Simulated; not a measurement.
An input:

Input:
```yaml
crystal:
  lattice:
    - [3.1912051558, 0.0, 0.0]
    - [-1.5956025779, 2.7636647336, 0.0]
    - [0.0, 0.0, 3.1566702483]
  atoms:
    - { symbol: Mo, position: [0.0, 0.0, 0.0] }
    - { symbol: P, position: [0.6666666667, 0.3333333333, 0.5] }
kpoints:
  mp_grid: { grid: [15, 15, 13] }
  band_path:
    path:
      - [[0.0, 0.0, 0.0], [0.5, 0.0, 0.0], [0.3333333333, 0.3333333333, 0.0], [0.0, 0.0, 0.0], [0.0, 0.0, 0.5], [0.5, 0.0, 0.5], [0.3333333333, 0.3333333333, 0.5], [0.0, 0.0, 0.5]]  # Γ-M-K-Γ-A-L-H-A
      - [[0.5, 0.0, 0.5], [0.5, 0.0, 0.0]]  # L-M
      - [[0.3333333333, 0.3333333333, 0.5], [0.3333333333, 0.3333333333, 0.0]]  # H-K
    npoints: 12
basis: { xc_grid: 2 }
hamiltonian:
  xc: lda
  pseudopotentials: { kind: paw }
scf:
  n_extra_bands: 8
  convergence: { dr2_threshold: 0.0000000001 }
  occupations: { method: gaussian, width: 0.05 }
checkpoint: { write: metal.run }
output:
  forces: true
  stress: true
  eigenvalues: true
  cutoff_correction: 700 eV
  dos:
    e_range: [-15.0, 12.0]
    de: 0.05
    nscf_kmesh: { grid: [22, 22, 20] }
    projected: { site_lists: { cell: [Mo, P] } }
```

Q: How many symmetry operations and irreducible k-points will the run report?

A: 12 operations, 189 of 2925 k-points.

Q: With a cutoff of 420 eV, how many plane waves at Γ?

A: 551.

It took roughly 40 core-seconds on shared server cores.

Space group P-6m2. The cell was relaxed with LDA under the symmetry of its start; of distortions, only those at the zone centre were tested. No spin polarisation was allowed.

Potentials: the later of the program's two PAW sets.

The program is a plane-wave DFT code.
